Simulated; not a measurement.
## Fe3Co2 and its competing phases

Computed with an electronic-structure code, DFT PBE, scalar-relativistic, plane waves, PAW. Settings: cutoff 420 eV, Γ-centred meshes spaced at most about 0.3 Å⁻¹, and about 0.25 Å⁻¹ or finer for metals (2π included), Gaussian smearing. Spin is collinear.

Energies over the elements count from the elements' standard structures at the same level, with no fitted energy shifts.

These are static total energies at zero pressure. The magnetic state reached may not be the lowest.

The competitors are the elements and 8 reference phases of this chemical system (from databases or known types: Fe13Co3, Fe15Co, Fe3Co, Fe5Co3, Fe7Co, Fe9Co7, FeCo, FeCo3), relaxed at the same level; other known phases may be missing.

The candidate was reached from: Fe and Co ordered on hcp sites.

```cif
data_structure
_symmetry_space_group_name_H-M 'P 1'
_symmetry_Int_Tables_number 1
_cell_length_a 2.5038
_cell_length_b 2.5038
_cell_length_c 21.2397
_cell_angle_alpha 90.000
_cell_angle_beta 90.000
_cell_angle_gamma 120.000
_cell_volume 115.31
loop_
_atom_site_label
_atom_site_type_symbol
_atom_site_fract_x
_atom_site_fract_y
_atom_site_fract_z
_atom_site_occupancy
Fe1 Fe 0.33333 0.66667 0.75000 1
Fe2 Fe 0.33333 0.66667 0.14702 1
Fe3 Fe 0.33333 0.66667 0.35298 1
Fe4 Fe 0.66667 0.33333 0.85298 1
Fe5 Fe 0.66667 0.33333 0.25000 1
Fe6 Fe 0.66667 0.33333 0.64702 1
Co1 Co 0.33333 0.66667 0.95312 1
Co2 Co 0.33333 0.66667 0.54688 1
Co3 Co 0.66667 0.33333 0.04688 1
Co4 Co 0.66667 0.33333 0.45312 1
```

The lowest competing mixture at this composition:

| phase | space group | source | share of atoms | ΔE_f (eV/atom) |
| --- | --- | --- | --- | --- |
| Fe5Co3 | Im-3m (No. 229) | Materials Project | 0.6000 | -0.067 |
| Fe9Co7 | Pm-3m (No. 221) | Materials Project | 0.4000 | -0.067 |

Task: What are the hull's energy here, the candidate's formation energy and its margin?

Result: The hull lies at -0.067 eV/atom, the weighted sum of the last column. The candidate has 0.120 eV/atom, which is 187 meV/atom above it. The candidate matches no cell in the subsets of the Crystallography Open Database and the Materials Project at hand. It is metastable at best. Whether it is a true minimum wasn't tested by phonons. It carries parallel moments up to 2.5 μB.
